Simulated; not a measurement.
Relaxed-ion elastic tensor of TiPbO₃ (cubic perovskite, space group No. 221) in GPa (Voigt order), plane-wave PAW PBEsol; density 8.36 g/cm³, 12.04 Å³ per atom.

```tsv
	1	2	3	4	5	6
1	318	127	127	0.0	0.0	0.0
2	127	318	127	0.0	0.0	0.0
3	127	127	318	0.0	0.0	0.0
4	0.0	0.0	0.0	101	0.0	0.0
5	0.0	0.0	0.0	0.0	101	0.0
6	0.0	0.0	0.0	0.0	0.0	101
```

Question: Is the crystal mechanically stable?

Answer: Yes: the smallest eigenvalue of C is 101 GPa.

Question: Work out the Voigt, Reuss and Hill averages.

Answer: K_V = 191, K_R = 191, K_H = 191; G_V = 99.0, G_R = 98.9, G_H = 98.9 GPa.

Question: Give Young's modulus, Poisson's ratio, Pugh's ratio and the universal anisotropy index.

Answer: E = 9KG/(3K + G) = 253 GPa; ν = 0.28; K/G = 1.93 (ductile by the Pugh limit of 1.75); A_U = 5G_V/G_R + K_V/K_R − 6 = 0.00.

Question: Estimate the sound speeds and the Debye temperature.

Answer: v_l = √((K + 4G/3)/ρ) = 6210 m/s, v_t = √(G/ρ) = 3440 m/s, mean 3830 m/s; Θ = (h/k)(3n/4πV)^(1/3) v_m = 498 K.

Question: Give the Zener ratio and Young's modulus along [100], [110] and [111].

Answer: A = 2C44/(C11 − C12) = 1.06; 1/E = S11 − 2(S11 − S12 − S44/2)Γ with Γ = 0, 1/4, 1/3 gives 246, 255, 258 GPa.

Space group Pm-3m (cubic perovskite). This is a known high-temperature phase of the composition, computed here at zero pressure and temperature. Symmetry was held in the PBEsol relaxation; whether a distortion lowers the energy is not shown. The run is not spin-polarised. Spin–orbit coupling is left out wherever it is not named.

Potentials: the later of the program's two PAW sets.
